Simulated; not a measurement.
Q: YNi₂ (cubic Laves (MgCu2 type), Fd-3m) is relaxed with r²SCAN (plane waves, PAW). What lattice parameters of the conventional cell result?

A: a = 7.122 Å.

The workflow started from an entry of the Crystallography Open Database (COD). Whether it is the stable phase at ambient conditions was not checked. The r²SCAN relaxation kept the symmetry of its start; whether a distortion lowers the energy is not shown. The workflow began spin-polarised and lost its moments.

Potentials: the later of the program's two PAW sets.
